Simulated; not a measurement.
A starting guess for BN:

```xyz
12
Lattice="2.5040 0.0000 0.0000 -1.2520 2.1685 0.0000 0.0000 0.0000 19.9800" Properties=species:S:1:pos:R:3 pbc="T T T"
B      0.0000     0.0000     1.6650
N      0.0000     1.4457     1.6650
B      0.0000     1.4457     4.9950
N      1.2520     0.7228     4.9950
B      1.2520     0.7228     8.3250
N      0.0000     0.0000     8.3250
B      0.0000     0.0000    11.6550
N      1.2520     0.7228    11.6550
B      1.2520     0.7228    14.9850
N      0.0000     1.4457    14.9850
B      0.0000     1.4457    18.3150
N      0.0000     0.0000    18.3150
```

Problem. What pressure and largest force component does plane-wave PAW r²SCAN+D4 find here?

Solution. -1.7 GPa and 0.03 eV/Å.

Problem. Cell and atoms are relaxed under the start's symmetry. What changes?

Solution. The volume shrinks by 1.4 % and the energy changes by 0 meV/atom; space group P6_3mc. Structure at the end of this first relaxation, on a coarse k-mesh:
```xyz
12
Lattice="2.4986 0.0000 0.0000 -1.2493 2.1638 0.0000 0.0000 0.0000 19.7810" Properties=species:S:1:pos:R:3 pbc="T T T"
B      0.0000     0.0000     1.6512
N      0.0000     1.4426     1.6532
B      0.0000     1.4426     4.9452
N      1.2493     0.7213     4.9470
B      1.2493     0.7213     8.2369
N      0.0000     0.0000     8.2381
B      0.0000     0.0000    11.5417
N      1.2493     0.7213    11.5437
B      1.2493     0.7213    14.8357
N      0.0000     1.4426    14.8375
B      0.0000     1.4426    18.1274
N      0.0000     0.0000    18.1286
```

The start of the workflow was typed in or built on a structure type. Its sites differ from those of the usual phase in this space group: another stacking or structure type. Symmetry was held in the r²SCAN+D4 relaxation; whether a distortion lowers the energy is not shown.

Potentials: the later of the program's two PAW sets.
